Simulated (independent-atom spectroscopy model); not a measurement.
**X-ray reflectivity of SiC / CoSi₂ / Si**

Model calculation of the specular X-ray reflectivity by Parratt recursion with Névot-Croce roughness and Henke factors; no beam divergence or background; θ is the grazing angle of incidence, not 2θ. Photon energy 8047.8 eV; layers from the top.

| layer | density (g/cm³) | thickness (nm) | roughness of its top (nm) |
| --- | --- | --- | --- |
| SiC | 2.84 | 52.8 | 0.24 |
| CoSi₂ | 4.75 | 4.23 | 0.38 |
| Si | 2.33 | substrate | 0.47 |

```
θ (°)  log₁₀ R
 0.07     0.00
 0.09    -0.01
 0.11    -0.01
 0.13    -0.01
 0.15    -0.01
 0.17    -0.01
 0.19    -0.02
 0.21    -0.02
 0.23    -0.04
 0.25    -0.23
 0.27    -0.40
 0.29    -1.87
 0.31    -0.72
 0.33    -1.82
 0.35    -1.19
 0.37    -1.12
 0.39    -2.66
 0.41    -1.50
 0.43    -1.37
 0.45    -2.27
 0.47    -2.03
 0.49    -1.59
 0.51    -1.98
 0.53    -3.20
 0.55    -1.94
 0.57    -1.93
 0.59    -2.79
 0.61    -2.65
 0.63    -2.11
 0.65    -2.34
 0.67    -4.03
 0.69    -2.63
 0.71    -2.37
 0.73    -2.80
 0.75    -4.34
 0.77    -2.75
 0.79    -2.66
 0.81    -3.30
 0.83    -3.82
 0.85    -2.95
 0.87    -2.99
 0.89    -3.77
 0.91    -3.70
 0.93    -3.20
 0.95    -3.35
 0.97    -3.95
 0.99    -3.69
 1.01    -3.49
 1.03    -3.70
 1.05    -3.88
 1.07    -3.73
 1.09    -3.82
 1.11    -3.97
 1.13    -3.79
 1.15    -3.79
 1.17    -4.20
 1.19    -4.10
 1.21    -3.74
 1.23    -3.86
 1.25    -4.64
```

The reflectivity stays below one half from 0.27° on. Away from its ends the grid shows 14 minima deeper than 0.02 in log₁₀ R, and log₁₀ R is -4.6 at 1.25°. Above the critical angle this step would barely resolve the fastest fringes.
